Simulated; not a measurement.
**Varying the input for Tl₃S**

All trials start from this input:

```yaml
crystal:
  lattice:
    - [-2.35097, 2.35097, 5.142801]
    - [2.35097, -2.35097, 5.142801]
    - [2.35097, 2.35097, -5.142801]
  atoms:
    - { symbol: Tl, position: [0.75, 0.25, 0.5] }
    - { symbol: Tl, position: [0.25, 0.75, 0.5] }
    - { symbol: Tl, position: [0.5, 0.5, 0.0] }
    - { symbol: S, position: [0.0, 0.0, 0.0] }
basis:
  ecutwfc: 420
kpoints:
  mp_grid: { grid: [4, 4, 4] }
hamiltonian:
  xc: pbe
scf:
  occupations: { method: gaussian, width: 0.1 }
output:
  forces: true
  stress: true
  eigenvalues: true
```

Command:

```bash
dft run input.yaml --threads 1 --pin off --max-ram 2048MiB --backend cpu --events-out ev --progress --plain --runs-dir out
```

The run converges in 6 SCF iterations on 13 irreducible k-points: pressure 0.08 GPa, no gap. The run took 4.3 s on 1 thread of Arm Neoverse N1 (shared host), peak memory 0.41 GiB.

These settings were drawn at random to show what each does; none of the numbers is a converged property of the crystal. Each trial's input is given as a difference from the reference's; energies are extrapolated to zero smearing where there is one, and pressure is positive in compression.

Trial 1:

```diff
 basis:
-  ecutwfc: 420
+  ecutwfc: 60
 scf:
+  max_iter: 97
```

The run converges in 11 SCF iterations on 13 irreducible k-points: energy 206 eV per atom above the reference, pressure -63.69 GPa (unreliable at so low a cutoff), no gap. It took 1.1 s. It warns that the cutoff lies under the recommended one, 420 eV for these potentials.

Trial 2:

```diff
 basis:
-  ecutwfc: 420
+  ecutwfc: "20 Ry"
 output:
-  stress: true
+  stress: false
```

The run converges in 7 SCF iterations on 13 irreducible k-points: energy 199 meV per atom above the reference, no gap. It took 2.7 s. It warns that the cutoff lies under the recommended one, 420 eV for these potentials.

Trial 3:

```diff
 basis:
+  ecutrho_ratio: 6
 scf:
-  occupations: { method: gaussian, width: 0.1 }
+  occupations: { method: tetrahedron_uncorrected }
+  n_extra_bands: 8
 output:
-  stress: true
+  stress: false
```

The run converges in 6 SCF iterations on 13 irreducible k-points: energy 33.4 meV per atom above the reference, no gap. It took 4.6 s. It warns that the printed bands weren't solved further after the SCF.

Trial 4:

```diff
 crystal:
+  symmetry: { tolerance: 0.001 }
 basis:
-  ecutwfc: 420
+  ecutwfc: "41 Ry"
 kpoints:
-  mp_grid: { grid: [4, 4, 4] }
+  mp_grid: { grid: [1, 1, 1] }
 scf:
-  occupations: { method: gaussian, width: 0.1 }
+  occupations: { method: methfessel_paxton, width: 0.012 }
+  lower_state_search: "off"
+  n_extra_bands: 8
+  algorithm: density_mixing
+  max_iter: 30
+  convergence: { dr2_threshold: "1e-11 eV" }
```

The run converges in 11 SCF iterations on 1 irreducible k-point: energy 872 meV per atom above the reference, pressure 9.75 GPa, no gap. It took 2.4 s.

Trial 5 (volume scaled):

```diff
 crystal:
   lattice:
-    - [-2.35097, 2.35097, 5.142801]
-    - [2.35097, -2.35097, 5.142801]
-    - [2.35097, 2.35097, -5.142801]
+    - [-2.6237272588, 2.6237272588, 5.7394637831]
+    - [2.6237272588, -2.6237272588, 5.7394637831]
+    - [2.6237272588, 2.6237272588, -5.7394637831]
-basis:
-  ecutwfc: 420
+basis: {}
 hamiltonian:
-  xc: pbe
+  xc: blyp
+  pseudopotentials: { kind: nc }
 output:
+  dos: { method: smearing }
```

The run converges in 7 SCF iterations on 13 irreducible k-points: at 820 eV, the cutoff that these potentials take when none is typed, pressure -2.81 GPa, no gap. It took 29 s.

Trial 6:

```diff
 crystal:
+  symmetry: { time_reversal: false }
 basis:
-  ecutwfc: 420
+  ecutwfc: "8 Ha"
+  ecutrho_ratio: 4
 scf:
+  convergence: { dr2_threshold: "1e-3 eV" }
+magnetization:
+  spin_polarized: true
```

The program refuses the input:

```text
Error: inconsistent input (crystal.symmetry.time_reversal, crystal.symmetry.detect): time_reversal: false is refused where crystal.symmetry.detect is not typed false — with detection left on, false cannot take time reversal from the run: detection, or the section that takes its place, decides whether it is kept …
```

Next try, with these keys changed back:

```diff
 crystal:
-  symmetry: { time_reversal: false }
```

The run converges in 7 SCF iterations on 13 irreducible k-points: energy 1.89 eV per atom above the reference, pressure -0.47 GPa (unreliable at so low a cutoff), no gap, cell moment 0.00 μB. It took 3.4 s. It warns that the cutoff lies under the recommended one, 420 eV for these potentials; that the SCF threshold is loose for the forces; that no starting moments were given; that not every printed level is settled; that the state wasn't tested for a lower one; that the SCF threshold is loose for the stress.

Trial 7:

```diff
 basis:
-  ecutwfc: 420
+  ecutwfc: "48 Ry"
 kpoints:
-  mp_grid: { grid: [4, 4, 4] }
+  mp_grid: { kspacing: 0.5 }
 hamiltonian:
-  xc: pbe
+  xc: pbesol
+relax:
+  adjacent_minimum: "off"
+  f_tol: 0.02
+  max_steps: 10
```

The relaxation ends after 1 step and 6 SCF iterations, 0.00 meV per atom in free energy under its start, at 28.42 Å³/atom: pressure -2.83 GPa, no gap. It took 9.7 s. It warns that the SCF threshold is loose for the stress.

Trial 8:

```diff
 kpoints:
+  band_path: { path: [[0, 0, 0], [0.5, 0, 0], [0.5, 0.5, 0.5]], npoints: 8 }
 hamiltonian:
+  hubbard:
+    sites: [{ species: S, l: p, u_eff: 3.1 }]
+    projectors: ortho-atomic
 scf:
+  max_iter: 40
```

The run converges in 8 SCF iterations on 13 irreducible k-points: pressure 0.33 GPa, no gap. It took 7.7 s. It warns that the count of filled bands differs between k-points. Under a U the state reached may not be the lowest.